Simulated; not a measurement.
**Relaxing a structure of SnS**

The start is a generated trial cell of SnS in the GeS structure type. The cell and all atomic positions are relaxed at zero pressure with PBE (plane waves to 420 eV, PAW, scalar-relativistic). The first steps use a coarse 2×6×5 k-mesh.

Input geometry:
```yaml
crystal:
  lattice:
    - [11.19389, 0.00000, 0.00000]
    - [0.00000, 3.89167, 0.00000]
    - [0.00000, 0.00000, 4.59730]
  atoms:
    - { symbol: Sn, position: [0.12210, 0.25000, 0.12770] }
    - { symbol: Sn, position: [0.37790, 0.75000, 0.62770] }
    - { symbol: Sn, position: [0.87790, 0.75000, 0.87230] }
    - { symbol: Sn, position: [0.62210, 0.25000, 0.37230] }
    - { symbol: S, position: [0.84950, 0.25000, 0.50230] }
    - { symbol: S, position: [0.65050, 0.75000, 0.00230] }
    - { symbol: S, position: [0.15050, 0.75000, 0.49770] }
    - { symbol: S, position: [0.34950, 0.25000, 0.99770] }
```

Q: How large is the pressure on the unrelaxed cell, and of which sign?

A: +3.0 GPa (positive: the cell is compressed).

Q: By how much does the energy per atom fall from start to end?

A: 0.02 eV/atom.

Q: How does the volume per atom move from start to end?

A: +2.5 %, from 25.03 to 25.66 Å³/atom.

Q: How do the shortest distances between atoms change?

A: The closest pairs of elements (up to four, under 3.6 Å), start → end: S–Sn 2.60 → 2.66 Å; Sn–Sn 3.55 → 3.63 Å.

Q: Is the relaxed structure metallic? Give its gap.

A: 0.98 eV, indirect (valence top at 83 % of the way from Γ to Z, conduction bottom at 33 % of the way from Y to Γ) (no spin-orbit coupling).

Q: Give the final cell and atomic positions.

A: 
```cif
data_S4Sn4
_chemical_formula_sum 'Sn4 S4'
_space_group_name_H-M_alt 'Pnma'
_space_group_IT_number 62
_space_group_name_Hall '-P 2ac 2n'
_cell_length_a 11.44863
_cell_length_b 4.02210
_cell_length_c 4.45862
_cell_angle_alpha 90.000
_cell_angle_beta 90.000
_cell_angle_gamma 90.000
loop_
_atom_site_label
_atom_site_type_symbol
_atom_site_symmetry_multiplicity
_atom_site_Wyckoff_symbol
_atom_site_fract_x
_atom_site_fract_y
_atom_site_fract_z
_atom_site_occupancy
Sn1 Sn 4 c 0.12159 0.25000 0.13048 1
S1 S 4 c 0.34984 0.25000 0.02244 1
```

The space group stays Pnma (No. 62) (the run could not lower it); the end is AFLOW prototype AB_oP8_62_c_c (B29, as in SnS), with 8 atoms in the primitive cell. Final values are on a 3×8×8 k-mesh of the relaxed cell. No spin polarisation in the result.

The run could not lose the symmetry of its start; a randomly shaken copy of 8 atoms returns to this structure.
